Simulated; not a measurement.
MoSe2:
```
CELL_PARAMETERS angstrom
      3.30775     0.00000     0.00000
     -1.65388     2.86460     0.00000
      0.00000     0.00000    13.16815
ATOMIC_POSITIONS crystal
  Mo 0.33333 0.66667 0.25000
  Mo 0.66667 0.33333 0.75000
  Se 0.33333 0.66667 0.62429
  Se 0.66667 0.33333 0.12429
  Se 0.66667 0.33333 0.37571
  Se 0.33333 0.66667 0.87571
```

Cartesian axes are those of the cell as given.

Give the high-frequency dielectric tensor and the Born effective charge tensors of the independent atoms from DFPT, r²SCAN+D4 in a plane-wave PAW code.


ε∞:
```
15.9  0.00  0.00
0.00  15.9  0.00
0.00  0.00  6.55
```
Z* of atom 1 (Mo), rows: field, columns: displacement, in e:
```
-1.62   0.00   0.00
 0.00  -1.62   0.00
 0.00   0.00  -0.75
```
Z* of atom 3 (Se), rows: field, columns: displacement, in e:
```
0.81  0.00  0.00
0.00  0.81  0.00
0.00  0.00  0.38
```

Static charges for comparison (Bader): Mo1 +1.06, Se3 -0.53 e. Born charges measure polarisation by displacement and can exceed these by far.

Space group P6_3/mmc. The r²SCAN+D4 relaxation kept the symmetry of its start; of distortions, only those at the zone centre were tested. No spin polarisation was allowed. Scalar-relativistic: spin–orbit coupling is off unless named, which matters more the heavier the elements.

Potentials: the later of the program's two PAW sets.
